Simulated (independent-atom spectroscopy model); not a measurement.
## X-ray reflectivity of TiSi₂ / SiO₂ / GaN

Calculated: specular X-ray reflectivity by Parratt recursion with Névot-Croce roughness and Henke factors; no beam divergence or background; θ is the grazing angle of incidence, not 2θ. Photon energy 6930.3 eV; layers from the top.

```
layer  density (g/cm³)  thickness (nm)  roughness of its top (nm)
TiSi₂             3.66            41.3                       0.56
 SiO₂              2.2            16.5                       0.68
  GaN             6.15       substrate                       0.41
```

(θ (°), log₁₀ R): (0.070, -0.01), (0.090, -0.02), (0.110, -0.02), (0.130, -0.03), (0.150, -0.03), (0.170, -0.04), (0.190, -0.04), (0.210, -0.05), (0.230, -0.06), (0.250, -0.07), (0.270, -0.09), (0.290, -0.13), (0.310, -0.19), (0.330, -0.55), (0.350, -0.55), (0.370, -0.65), (0.390, -0.84), (0.410, -0.88), (0.430, -2.98), (0.450, -1.15), (0.470, -1.15), (0.490, -2.12), (0.510, -1.83), (0.530, -1.34), (0.550, -1.55), (0.570, -2.77), (0.590, -2.19), (0.610, -1.79), (0.630, -2.07), (0.650, -3.09), (0.670, -2.33), (0.690, -2.14), (0.710, -2.63), (0.730, -3.45), (0.750, -2.31), (0.770, -2.15), (0.790, -2.51), (0.810, -4.42), (0.830, -2.68), (0.850, -2.36)

The reflectivity stays below one half from 0.33° on. Away from its ends the grid shows 6 minima deeper than 0.02 in log₁₀ R, and log₁₀ R is -2.4 at 0.85°.
